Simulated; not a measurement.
Computed with an electronic-structure code (plane waves, PAW, 420 eV cutoff): PBE, scalar-relativistic, collinear spin, 4×4×4 k-mesh, Gaussian smearing of 0.05 eV; PAW files: the program's generated set soft_2.

A compound Cs2XCl6 has these computed properties.

* Space group: Fm-3m (No. 225)
* Conventional cell: a = 10.865 Å, b = 10.865 Å, c = 10.865 Å, α = 90.00°, β = 90.00°, γ = 90.00°
* Volume: 35.62 Å³/atom
* Band gap: zero (metallic)
* Density of states at the Fermi level: about 2 states/(eV·atom)
* Magnetic state: ferromagnetic (the only order tried)
* Site spin moments: X 6.12; Cl -0.07 μB
* Spin moment of the cell: 6.00 μB
* f electrons (orthogonalised atomic orbitals): X 7.08
* Bulk modulus (Birch–Murnaghan): 8.2 GPa
* Pressure derivative B0′: 6.4

Sites: Cs on 8c, X on 4a, Cl on 24e.

Problem. Which element is X?
A. Th
B. Cm
C. Ac
D. Pa

Solution. B. X is Cm, so the compound is Cs2CmCl6.

The structure was built from a prototype; whether the compound forms in it isn't claimed.

Without a U or exact exchange the f states pile up at the Fermi level, so the metal found here may be the functional's error. These numbers lack spin–orbit coupling. Site moments are of spin, integrated over atomic spheres. No antiparallel order was tried.

The open shells may stand above their lowest state.

Time and hardware: 8 of the runs behind this (inputs of 9 atoms) took 43 to 67 s of wall time each (median 50 s), on 4 threads (processor not recorded). The program was a development build.
